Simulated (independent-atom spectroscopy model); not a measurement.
## ScRu₂: neutron scattering length density

Material: ScRu₂, density 8.44 g/cm³ (from a DFT-relaxed cell). Calculated from tabulated bound coherent scattering lengths (real part) and cross sections, with absorption scaled as 1/v; nuclear scattering only.

Wavelength 2.5 Å.

- Scattering length density: 5.38 × 10⁻⁶ Å⁻²
- Critical q: 0.0164 Å⁻¹
- Absorption coefficient: 0.933 cm⁻¹
- Incoherent coefficient: 0.109 cm⁻¹
- N × coherent cross section (no crystal structure): 0.646 cm⁻¹
- 1/e length, absorption and incoherent: 9.60 mm
- X-ray scattering length density at Cu Kα (rₑNΣf₁, Henke): 63.5 × 10⁻⁶ Å⁻²
